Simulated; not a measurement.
In$_{2}$O$_{3}$:
```yaml
crystal:
  lattice:
    - [2.75636, 1.59138, 4.84469]
    - [-2.75636, 1.59138, 4.84469]
    - [0.00000, -3.18277, 4.84469]
  atoms:
    - { symbol: In, position: [0.14255, 0.14255, 0.14255] }
    - { symbol: In, position: [0.85745, 0.85745, 0.85745] }
    - { symbol: In, position: [0.35745, 0.35745, 0.35745] }
    - { symbol: In, position: [0.64255, 0.64255, 0.64255] }
    - { symbol: O, position: [0.54580, 0.25000, 0.95420] }
    - { symbol: O, position: [0.45420, 0.75000, 0.04580] }
    - { symbol: O, position: [0.95420, 0.54580, 0.25000] }
    - { symbol: O, position: [0.04580, 0.45420, 0.75000] }
    - { symbol: O, position: [0.25000, 0.95420, 0.54580] }
    - { symbol: O, position: [0.75000, 0.04580, 0.45420] }
```

Tensor components refer to the Cartesian frame of this cell.

Q: Give the high-frequency dielectric tensor and the Born effective charge tensors of the independent atoms from DFPT, plane-wave PAW PBEsol.

A: 
ε∞:
```
5.24  0.00  0.00
0.00  5.24  0.00
0.00  0.00  4.98
```
Z* of atom 1 (In), rows: field, columns: displacement, in e:
```
 3.39  -0.02   0.00
 0.02   3.39   0.00
 0.00   0.00   3.28
```
Z* of atom 5 (O), rows: field, columns: displacement, in e:
```
-2.20  -0.11   0.36
-0.11  -2.32  -0.21
 0.49  -0.28  -2.18
```

Space group R-3c (corundum). The first step of the workflow began from a Materials Project structure, measured or hypothetical; the Crystallography Open Database files this formula in space group No. 167, but the cells were not matched. It is not the phase usual at ambient conditions (space group No. 206). The PBEsol relaxation kept the symmetry of its start; its stability against distortions is not shown here. Spin–orbit coupling is left out wherever it is not named.

Potentials: the earlier of the program's two PAW sets. The files were generated under PBE; for other functionals the program regenerates the frozen cores, and for LDA and PBEsol the local potential too.
